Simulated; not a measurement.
MoN:
```
MoN
1.0
    0.00000     2.16743     2.16743
    2.16743     0.00000     2.16743
    2.16743     2.16743     0.00000
Mo N
1 1
Direct
  0.00000   0.00000   0.00000
  0.50000   0.50000   0.50000
```

Relaxed with PBE. Special points in fractions of this cell's reciprocal vectors: Γ (0.000, 0.000, 0.000); X (0.500, 0.000, 0.500); U (0.625, 0.250, 0.625); K (0.375, 0.375, 0.750); L (0.500, 0.500, 0.500); W (0.500, 0.250, 0.750).

Task: List the band energies nearest the Fermi level at these points for PBE (plane waves, PAW).

Result: In eV from the Fermi level; about four levels below and three above (degenerate sets whole), none deeper than 8.9 eV; … stands for higher levels left out; points with the same levels are listed once.

| k | below | above |
|---|---|---|
| Γ | -3.32 -3.32 -3.32 -2.77 -2.77 -2.77 | … |
| X | -6.25 -5.52 -4.18 -4.18 | 0.35 1.45 1.45 |
| U | -7.20 -6.47 -5.97 -2.37 | 0.79 1.23 2.99 |
| L | -7.40 -7.40 | 0.35 0.35 1.22 |
| W | -6.48 -6.48 -0.67 -0.67 | 1.46 2.34 … |

Space group Fm-3m (rock salt). The start of the workflow was typed in or built on a structure type; the Crystallography Open Database copy checked does not list it. COD files the formula under space group No. 186, so this cell is another polymorph or a model. Whether it is the stable phase at ambient conditions was not checked. The cell was relaxed with PBE under the symmetry of its start; its stability against distortions is not shown here. The workflow began spin-polarised and lost its moments. Spin–orbit coupling is left out wherever it is not named.

Potentials: the earlier of the program's two PAW sets.
